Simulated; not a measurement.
**Is this ZnInP stable against decomposition?**

These are results of DFT PBE, scalar-relativistic, plane waves, PAW, not measurements. All cells share a 420 eV cutoff and Γ-centred k meshes spaced at most about 0.3 Å⁻¹ (about 0.25 or finer for metals, 2π included). No spin polarisation.

The zero of energy is the elements' standard structures at the same level; no fitted shifts are applied. The references include black phosphorus.

Temperature and zero-point effects are left out. The reference form of P is held partly by dispersion forces, which this level lacks.

The competitors are the elements and 6 reference phases of this chemical system (from databases or known types: InP, InP3, Zn3In, Zn3P2, ZnIn3, ZnP2), relaxed at the same level; other known phases may be missing.

The candidate was reached from: LuSiAu type (P-6m2).

```cif
data_structure
_symmetry_space_group_name_H-M 'P-6m2'
_symmetry_Int_Tables_number 187
_cell_length_a 3.9226
_cell_length_b 3.9226
_cell_length_c 9.4998
_cell_angle_alpha 90.000
_cell_angle_beta 90.000
_cell_angle_gamma 120.000
_cell_volume 126.59
loop_
_atom_site_label
_atom_site_type_symbol
_atom_site_symmetry_multiplicity
_atom_site_Wyckoff_symbol
_atom_site_fract_x
_atom_site_fract_y
_atom_site_fract_z
_atom_site_occupancy
Zn1 Zn 1 a 0.00000 0.00000 0.00000 1
Zn2 Zn 1 b 0.00000 0.00000 0.50000 1
In1 In 2 h 0.33333 0.66667 0.69708 1
P1 P 2 i 0.66667 0.33333 0.13508 1
```

Q: Where does it stand against these competitors?

A: Not stable. Its formation energy is 0.100 eV/atom. The lowest competing mixture at this composition is this:

```
phase         space group             source  share of atoms  ΔE_f (eV/atom)
   In                   -            element          0.2222         -0.0017
  InP     F-43m (No. 216)  Materials Project          0.2222          -0.245
Zn3P2  P4_2/nmc (No. 137)  Materials Project          0.5556          -0.208
```

The lowest database cell of In (-0.0017) lies slightly below the reference, hence the non-zero entry.

The mixture lies at -0.170 eV/atom, and the candidate lies 0.27 eV/atom above it. The candidate matches no cell in the subsets of the Crystallography Open Database and the Materials Project at hand. The margin is far too high for a likely synthesis.
